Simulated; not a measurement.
HgS (zinc blende)

```
CELL_PARAMETERS angstrom
      0.00000     2.93793     2.93793
      2.93793     0.00000     2.93793
      2.93793     2.93793     0.00000
ATOMIC_POSITIONS crystal
  Hg 0.00000 0.00000 0.00000
  S  0.75000 0.75000 0.75000
```

In this cell atom 1 (Hg, nearest neighbour S at 2.544 Å; its periodic images, 4.2 Å or more away, move with it) is moved by s along Cartesian x, unit vector (1.000, 0.000, 0.000); all other atoms and the cell stay fixed.

Method: PBEsol (plane waves to 420 eV, PAW, scalar-relativistic). k mesh 8×8×8 (Γ-centred), Fermi-Dirac smearing 0.05 eV. The energy includes the smearing's −TS. With partly filled bands, energies and forces of such displacements shift with the k mesh and the smearing. At this level the bands of HgS touch or barely overlap. HgS was relaxed with its symmetry unable to fall. Spin-orbit coupling is left out, though Hg is heavy. The zero of ΔE is the undisplaced structure. The last digit holds for this mesh only.

| s (Å) | ΔE (meV/cell) |
|---|---|
| -0.510 | 346.1 |
| -0.408 | 225.8 |
| -0.306 | 130.4 |
| -0.204 | 59.5 |
| -0.102 | 15.2 |
| 0.000 | 0.0 |
| 0.102 | 15.2 |
| 0.204 | 59.5 |
| 0.306 | 130.4 |
| 0.408 | 225.8 |
| 0.510 | 346.1 |

Question: What force constant k = d²E/ds² at s = 0 does the table give?

Answer: 2.9 eV/Å². It is the second difference of the nearest points, corrected with the next pair.

Question: With k = 2.94 eV/Å² from the forces, is the well harmonic out to s = 0.510 Å?

Answer: ½ks² = 382 meV/cell against the computed 346 meV/cell, so the well is softer than harmonic there.

(For displaced atoms, the force is minus the slope of the energy, and its curvature is a force constant, which sets phonon frequencies.)
